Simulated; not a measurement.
**Field gradients of Mg₂Sn₃O₈ from run to run**

Cell of run 1: a computed structure from the Materials Project (it need not be an observed phase), atoms as given.

```cif
data_Mg2Sn3O8
_symmetry_space_group_name_H-M 'P6_3mc'
_symmetry_Int_Tables_number 186
_cell_length_a 6.3185
_cell_length_b 6.3185
_cell_length_c 9.5430
_cell_angle_alpha 90.000
_cell_angle_beta 90.000
_cell_angle_gamma 120.000
loop_
_atom_site_label
_atom_site_type_symbol
_atom_site_symmetry_multiplicity
_atom_site_Wyckoff_symbol
_atom_site_fract_x
_atom_site_fract_y
_atom_site_fract_z
Mg1 Mg 2 b 0.3333 0.6667 0.5304
Mg3 Mg 2 b 0.3333 0.6667 0.9054
Sn Sn 6 c 0.8355 0.1645 0.7443
O11 O 6 c 0.1699 0.3398 0.6429
O17 O 6 c 0.4818 0.9635 0.3715
O21 O 2 a 0.0000 0.0000 0.8578
O23 O 2 b 0.6667 0.3333 0.6241
```

One atom of each set is listed.

All runs are DFT with the program (plane waves and PAW, scalar-relativistic unless spin–orbit coupling is named, Γ-centred meshes, Fermi–Dirac smearing where given) in this cell.

Run 1: PBE, atoms as given; 420 eV, 5×5×3 k-points, smearing 0.02 eV.
Run 2: r2SCAN, atoms as given; 500 eV, 5×5×3 k-points, smearing 0.02 eV.
Run 3: PBE, gradients read without the response of the cores, atoms as given; 420 eV, 5×5×3 k-points, smearing 0.02 eV.

| run | Sn V_zz (η) | O11 V_zz (η) | O17 V_zz (η) | O21 V_zz (η) |
| --- | --- | --- | --- | --- |
| 1 | 10.08 (0.26) | -9.04 (0.57) | -5.64 (0.41) | -4.99 (0.00) |
| 2 | 9.93 (0.28) | -8.93 (0.59) | -5.73 (0.41) | -4.99 (0.00) |
| 3 | ? | ? | ? | ? |

V_zz in 10²¹ V/m²; 4 of the 7 sets of like atoms are followed.

(1) Estimate the row of run 3.

Answers

(1) Sn: 9.04 (0.18); O11: -9.26 (0.57); O17: -5.77 (0.41); O21: -5.11 (0.00). It lies nearest to run 1, from whose tensors on these sites it differs by 1.27 at most (largest principal value of the difference, on Sn). Taken one at a time, the response of the cores moves the tensors on these sites by up to 1.27 (largest principal value of the change, on Sn), the functional (r2SCAN with its higher cutoff) by 0.21 (Sn).

Without spin–orbit coupling (the program notes it for Sn) the gradients can shift by some per cent, and by up to a factor of two, as the program warns. With these PAW files V_zz is typically within 2 to 3 % of all-electron values, but misses above 10 % occur on Sn. In run 2 the atoms aren't at the calculated equilibrium (largest force 0.56 eV/Å). The cell isn't the equilibrium one in run 2 (calculated pressure -7 GPa), and the entry's cell may itself be off.

Time and hardware: 3 timed runs behind this (inputs of 26 atoms) took 77 s to 2.3 min of wall time each, on one thread of Arm Neoverse V1. Launch command: `dft run input.yaml --threads 1 --pin off --max-ram 2560MiB --backend cpu --events-out ev --progress --plain --runs-dir out`. The hosts were shared with other jobs. The program was a development build.
